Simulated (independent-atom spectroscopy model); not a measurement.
**Li₃Ni₂SbO₆: microprobe k-ratios**

Material: Li₃Ni₂SbO₆, density 5.238 g/cm³ (from a cell in the Crystallography Open Database). Simulated microprobe data: single-scattering Monte Carlo (8000 tracks, Dirac elastic cross sections, Joy-Luo stopping), k-ratios against notional pure-element standards, absorption on the way out, no fluorescence or Coster-Kronig feeding. H to Be give no line. Absorption of lines under 1 keV comes from tables that are poor there, so their k-ratios are uncertain by tens of per cent; lines near an edge of the matrix are ill-defined too.

Beam 25 keV at normal incidence, take-off angle 40°.

| line | mass share (%) | k-ratio | k / mass fraction | escaping fraction | mean depth (nm) |
| --- | --- | --- | --- | --- | --- |
| Ni Kα | 33.0 | 0.311 | 0.94 | 0.93 | 660 |
| Sb Lα | 34.2 | 0.305 | 0.89 | 0.83 | 750 |
| O Kα | 27.0 | 0.170 | 0.63 | 0.22 | 860 |

Run: 0.95 s of CPU time on 1 thread of Intel(R) Xeon(R) Processor @ 2.60GHz (shared host), peak memory 0.87 GiB. The time includes the standards where they had not yet been cached.
